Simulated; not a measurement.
BeTe:
```cif
data_BeTe
_chemical_formula_sum 'Be1 Te1'
_space_group_name_H-M_alt 'P 1'
_space_group_IT_number 1
_cell_length_a 4.00023
_cell_length_b 4.00023
_cell_length_c 4.00023
_cell_angle_alpha 60.000
_cell_angle_beta 60.000
_cell_angle_gamma 60.000
loop_
_space_group_symop_operation_xyz
  'x, y, z'
loop_
_atom_site_label
_atom_site_type_symbol
_atom_site_fract_x
_atom_site_fract_y
_atom_site_fract_z
_atom_site_occupancy
Be1 Be 0.75000 0.75000 0.75000 1
Te1 Te 0.50000 0.50000 0.50000 1
```

Relaxed with r²SCAN in a plane-wave PAW code. Indices refer to the conventional cell of F-43m, a = 5.6572 Å, b = 5.6572 Å, c = 5.6572 Å, α = 90.00°, β = 90.00°, γ = 90.00°.

Question: Simulate the powder diffraction pattern (Cu Kα, λ = 1.54184 Å; lines above 1 %) up to 2θ = 90°.

Answer: Simulated powder pattern, Cu Kα, λ = 1.54184 Å (kinematic, ideal powder, no thermal factors, no anomalous dispersion; the 30 strongest lines at most, above 1 %, up to 2θ = 90°):

| 2θ (°) | d (Å) | I/Imax (%) | hkl |
|---|---|---|---|
| 27.30 | 3.266 | 100 | (111) |
| 31.63 | 2.829 | 46 | (200) |
| 45.34 | 2.000 | 41 | (220) |
| 53.74 | 1.706 | 45 | (311) |
| 56.34 | 1.633 | 12 | (222) |
| 66.06 | 1.414 | 6.5 | (400) |
| 72.88 | 1.298 | 18 | (331) |
| 75.10 | 1.265 | 15 | (420) |
| 83.76 | 1.155 | 14 | (422) |

The cell was relaxed with r²SCAN under the symmetry of its start; of distortions, only those at the zone centre were tested. The volume moved by 29 % from the start of the relaxation. Spin–orbit coupling is left out wherever it is not named.

Potentials: the later of the program's two PAW sets.
